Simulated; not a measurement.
**SrB2 and its competing phases**

The calculation used an electronic-structure code, DFT PBE, scalar-relativistic, plane waves, PAW. All cells share a 420 eV cutoff and Γ-centred k meshes spaced at most about 0.3 Å⁻¹ (2π included). No spin polarisation.

The zero of energy is the elements' standard structures at the same level; no fitted shifts are applied.

All energies are static (0 K, no zero-point motion).

The competitors are the elements and 1 reference phase of this chemical system (from databases or known types: SrB6), relaxed at the same level; other known phases may be missing.

The candidate was reached from: random cell.

```yaml
crystal:
  lattice:
    - [0.00000, 2.89880, 2.89880]
    - [2.89880, 0.00000, 2.89880]
    - [2.89880, 2.89880, 0.00000]
  atoms:
    - { symbol: Sr, position: [0.75000, 0.75000, 0.75000] }
    - { symbol: B, position: [0.25000, 0.25000, 0.25000] }
    - { symbol: B, position: [0.50000, 0.50000, 0.50000] }
```

Question: Is it stable, and against what?

Answer: Not stable. Its formation energy is 1.173 eV/atom. The lowest competing mixture at this composition is this:

```csv
phase,space group,source,share of atoms,ΔE_f (eV/atom)
Sr,-,element,0.2222,0.000
SrB6,Pm-3m (No. 221),Materials Project,0.7778,-0.453
```

The mixture lies at -0.352 eV/atom, and the candidate lies 1.52 eV/atom above it (1.53 eV/atom from unrounded values). The candidate matches no cell in the subsets of the Crystallography Open Database and the Materials Project at hand. The margin is far too high for a likely synthesis.
